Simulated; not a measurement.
Consider the following.

Relaxed YN (rock salt):

```
CELL_PARAMETERS angstrom
      0.00000     2.42808     2.42808
      2.42808     0.00000     2.42808
      2.42808     2.42808     0.00000
ATOMIC_POSITIONS crystal
  Y  0.00000 0.00000 0.00000
  N  0.50000 0.50000 0.50000
```

The atoms are displaced by Q × the pattern below (from a DFPT mode at Γ, largest move 1; Q in Å), at fixed cell. It is one choice among 3 degenerate patterns.

```tsv
atom	x	y	z
Y1	0.000	0.000	-0.158
N2	0.000	0.000	1.000
```

Method: PBEsol (plane waves to 420 eV, PAW, scalar-relativistic). k mesh 12×12×12 (Γ-centred), Fermi-Dirac smearing 0.05 eV. The energy includes the smearing's −TS. The relaxation of YN began in P3_121 and ended in this group. YN is run without spin polarisation. YN was relaxed with its symmetry unable to fall. The zero of ΔE is the undisplaced structure.

The scan covers Q from -0.280 to 0.280 Å in 13 points.

Problem. Is this a single well or a double well?

Solution. A single well with its minimum at or next to zero displacement.

Problem. Is the energy the same for equal positive and negative displacements?

Solution. Even: the same for both signs.

Problem. Which space group does the distorted structure have?

Solution. I4mm (No. 107), lowered from Fm-3m.

Problem. What is the energy change at Q = 0.280 Å?

Solution. 229.6 meV/cell.

(For displaced atoms, the force is minus the slope of the energy, and its curvature is a force constant, which sets phonon frequencies.)
